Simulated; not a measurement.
NaYS2 in space group R-3m (No. 166; Y on 3b, Na on 3a, S on 6c), DFT-PBE with PAW potentials, all energies at zero smearing, with the estimated change up to a 700 eV cutoff added, with one set of potentials and settings (totals compare only within such a set). Cell of 4 atoms (1 Y, 1 Na, 2 S): -7146.723 eV.

```tsv
element	reference phase	E (eV/atom)
Y	P6_3/mmc, 2 atoms in the cell	-3848.6668
Na	P6_3/mmc, 2 atoms in the cell	-1486.4171
S	Fddd, 32 atoms in the cell	-902.0599
```

Formation energy per atom, worked out: (-7146.723 − 1×(-3848.6668) − 1×(-1486.4171) − 2×(-902.0599))/4 = -1.880 eV/atom (-181 kJ per mol of atoms), at 0 K, without zero-point energy or fitted corrections.

The workflow started from an entry of the Crystallography Open Database (COD, 302 K). Whether it is the stable phase at ambient conditions was not checked. The cell was relaxed with PBE under the symmetry of its start; whether a distortion lowers the energy is not shown. No spin polarisation was allowed. The references are the lowest solids computed at this level, not always the standard phases.

Potentials: the later of the program's two PAW sets.
